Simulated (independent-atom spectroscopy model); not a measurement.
Model calculation of the refractive index n = 1 − δ + i β from Henke atomic scattering factors, independent atoms; the tables cover 30 eV to 30 keV.

The intended calculation: Nd₃Re₂O₉, density 8.394 g/cm³, photon energy 1253.6 eV.

Question: This was typed. What does the program do?

```yaml
formula: Nd9Re2O3
density: 8.394   # g/cm3
photon_energy: 1253.6   # eV
```

Answer: It runs and returns δ = 5.679e-04, β = 3.473e-04. The atom counts were typed in reverse order, Nd₉Re₂O₃ for Nd₃Re₂O₉. The sound input gives δ = 6.488e-04 and β = 2.777e-04.
